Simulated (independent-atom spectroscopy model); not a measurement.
**X-ray reflectivity of BaTiO₃ / GaN**

Simulated: specular X-ray reflectivity by Parratt recursion with Névot-Croce roughness and Henke factors; no beam divergence or background; θ is the grazing angle of incidence, not 2θ. Photon energy 10000 eV; layers from the top.

```csv
layer,density (g/cm³),thickness (nm),roughness of its top (nm)
BaTiO₃,5.34,6.5,0.74
GaN,6.15,substrate,0.25
```

(θ (°), log₁₀ R): (0.100, -0.03), (0.150, -0.04), (0.200, -0.07), (0.250, -0.14), (0.300, -1.22), (0.350, -1.69), (0.400, -1.94), (0.450, -2.14), (0.500, -2.33), (0.550, -2.53), (0.600, -2.76), (0.650, -3.01), (0.700, -3.28), (0.750, -3.55), (0.800, -3.78), (0.850, -3.93), (0.900, -4.01), (0.950, -4.07), (1.000, -4.14), (1.050, -4.25), (1.100, -4.41), (1.150, -4.61), (1.200, -4.88), (1.250, -5.22), (1.300, -5.62), (1.350, -5.91), (1.400, -5.88), (1.450, -5.75), (1.500, -5.69), (1.550, -5.70), (1.600, -5.78), (1.650, -5.94), (1.700, -6.17), (1.750, -6.50), (1.800, -6.98), (1.850, -7.62), (1.900, -7.58), (1.950, -7.19), (2.000, -7.00), (2.050, -6.92), (2.100, -6.93), (2.150, -6.99), (2.200, -7.11), (2.250, -7.25), (2.300, -7.39), (2.350, -7.52), (2.400, -7.60), (2.450, -7.63), (2.500, -7.65), (2.550, -7.66)

The reflectivity stays below one half from 0.3° on. Away from its ends the grid shows 2 minima deeper than 0.02 in log₁₀ R, and log₁₀ R is -7.7 at 2.55°.
